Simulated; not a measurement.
A plane-wave DFT run (scalar-relativistic PAW potentials unless the input names others): input and command.

```yaml
crystal:
  lattice:
    - [3.4063596974, 0.0, 0.0]
    - [0.0, 3.4063596974, 0.0]
    - [0.0, 0.0, 8.2406580282]
  atoms:
    - { symbol: Li, position: [0.0, 0.0, 0.0] }
    - { symbol: Li, position: [0.5, 0.5, 0.0] }
    - { symbol: Li, position: [0.0, 0.5, 0.4074070665] }
    - { symbol: Li, position: [0.5, 0.0, 0.5925929335] }
    - { symbol: Ge, position: [0.0, 0.5, 0.7495011033] }
    - { symbol: Ge, position: [0.5, 0.0, 0.2504988967] }
basis:
  ecutwfc: 420
kpoints:
  mp_grid: { grid: [12, 12, 6] }
hamiltonian:
  xc: pbe
scf:
  occupations: { method: gaussian, width: 0.1 }
  max_iter: 80
output:
  forces: true
  eigenvalues: true
  stress: true
total_charge: -4
```

```bash
dft run input.yaml --threads 1 --pin off --max-ram 2560MiB --backend cpu --events-out ev --progress --plain --runs-dir out
```

Abridged log:
```
Basis set: ecut = 420 eV, 1863 PW (Γ), exchange–correlation on 48×48×120 points (8 copies of the dense FFT grid, shifted against one another)
Bands: 28, of which v1, the nominal top of the filled ones, is band 22 counted from 1 (21 counted from 0)
Symmetry: 16 space group operations
k-points: 112 of 864
SCF iter   1: F=—  HF=-9425.281149 eV  |F-HF|=—  |Δ(HF+E_count)|=         —  Δρ=4.28e-1  dr2=1.31e2  ethr=1.77e-3  ⟨swp⟩=6.8  Hψ=15430  notcnv=0
SCF iter   2: F=—  HF=-9392.613007 eV  |F-HF|=—  |Δ(HF+E_count)|=    3.27e1  Δρ=6.80e-2  dr2=8.71e0  ethr=1.77e-3  ⟨swp⟩=3.9  Hψ=11982  notcnv=0  defer=147
SCF iter   3: F=—  HF=-9385.898104 eV  |F-HF|=—  |Δ(HF+E_count)|=    6.71e0  Δρ=6.15e-2  dr2=6.18e0  ethr=1.77e-3  ⟨swp⟩=3.1  Hψ=8013  notcnv=0  defer=139
SCF iter   4: F=—  HF=-9384.431831 eV  |F-HF|=—  |Δ(HF+E_count)|=    1.47e0  Δρ=1.63e-2  dr2=3.62e-1  ethr=1.77e-3  ⟨swp⟩=3.3  Hψ=7187  notcnv=0  defer=133
SCF iter   5: F=—  HF=-9384.302385 eV  |F-HF|=—  |Δ(HF+E_count)|=   1.29e-1  Δρ=2.47e-3  dr2=8.57e-3  ethr=8.24e-4  ⟨swp⟩=2.5  Hψ=6703  notcnv=0  defer=132
SCF iter   6: F=—  HF=-9384.301156 eV  |F-HF|=—  |Δ(HF+E_count)|=   1.23e-3  Δρ=5.69e-4  dr2=4.40e-4  ethr=1.95e-5  ⟨swp⟩=2.1  Hψ=3518  notcnv=0  defer=132
SCF iter   7: F=—  HF=-9384.301014 eV  |F-HF|=—  |Δ(HF+E_count)|=   1.42e-4  Δρ=1.15e-4  dr2=1.70e-5  ethr=9.99e-7  ⟨swp⟩=3.0  Hψ=5343  notcnv=0  defer=132
SCF iter   8: F=—  HF=-9384.301105 eV  |F-HF|=—  |Δ(HF+E_count)|=   9.14e-5  Δρ=4.25e-5  dr2=1.65e-6  ethr=3.87e-8  ⟨swp⟩=2.0  Hψ=4365  notcnv=0  defer=132
SCF iter   9: F=-9384.301105 eV  HF=-9384.301105 eV  |F-HF|=7.68e-8  |Δ(HF+E_count)|=   2.94e-7  Δρ=1.18e-5  dr2=8.15e-8  ethr=2.27e-10  ⟨swp⟩=8.0  Hψ=16863  notcnv=0
SCF 1 converged in 9 iterations: F = -9384.301105 eV  dr2 = 8.15e-8
SCF converged after 9 iterations
Free energy (F): -9384.301105 eV
Harris-Foulkes:  -9384.301105 eV  (|F-HF|=7.68e-8)
Internal energy: -9384.286017 eV  (E = F + TS)
E sigma→0 (E₀):  -9384.293561 eV
Entropy (-TS):   -0.015088 eV (-2.515 meV/atom)
Fermi energy:    7.094184 eV
--- Forces (eV/Å), atoms counted from 1 ---
  atom   1  Li     0.00000000     0.00000000     0.00000000
  atom   2  Li     0.00000000     0.00000000     0.00000000
  atom   3  Li     0.00000000     0.00000000    -0.41254777
  atom   4  Li     0.00000000     0.00000000     0.41254777
  atom   5  Ge     0.00000000     0.00000000    -0.11760222
  atom   6  Ge     0.00000000     0.00000000     0.11760222
--- Stress (GPa, compression-positive) ---
      -22.561209       0.000000       0.000000
        0.000000     -22.561209       0.000000
        0.000000       0.000000     -39.229488
  P = ⅓ Tr σ = -28.1173 GPa (-281.173 kbar)
```

Problem. Find the fault.

Solution. The fault is a net charge on a solid that should be neutral, 4 electrons a cell too many, offset by a uniform background, so that energy and pressure hang on that convention (total_charge: not typed → -4, the first being the value of the sound run). Setting it back cures it. The run converged all the same, with a total energy on another zero, pressure -28.12 GPa (with the neutralising background of the charged cell), largest force 0.413 eV/Å, no gap on the mesh, so convergence alone doesn't show that an input is right. A reference run on usual settings, whose relaxation ended at this geometry, converged, and the end of its own relaxation has pressure 0.02 GPa, largest force 0.003 eV/Å, no gap on the mesh.

Time: 18 s on 1 thread of Intel(R) Xeon(R) Platinum 8488C (Sapphire Rapids) (shared host), peak memory 0.52 GiB.